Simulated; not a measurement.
Values for one crystal, relaxed and computed with an electronic-structure code at the r²SCAN level (PAW); other levels are named.

Volume per atom: 22.74 Å³
Band gap: 0.97 eV (direct)
Electron effective mass with spin–orbit coupling: 0.048, 0.057, 0.057 mₑ (principal values)
Hole effective mass with spin–orbit coupling: 0.090, 0.090, 0.79 mₑ (principal values)
Bulk modulus (Birch–Murnaghan fit): 72.0 GPa
Conduction-band minimum: at Γ
Valence-band maximum: at Γ

### Question
Which compound is it?
A. GaN, rock salt
B. GaAs, wurtzite
C. MnS, nearly rock salt
D. CdS, wurtzite

### Answer
B, GaAs, wurtzite

Space group P6_3mc (wurtzite). The workflow started from a Materials Project entry (that database holds measured and hypothetical structures alike); the Crystallography Open Database copy checked does not list it. It is not the phase usual at ambient conditions (space group No. 216). The r²SCAN relaxation kept the symmetry of its start; its stability against distortions is not shown here. Spin–orbit coupling is left out wherever it is not named.

Potentials: the later of the program's two PAW sets.
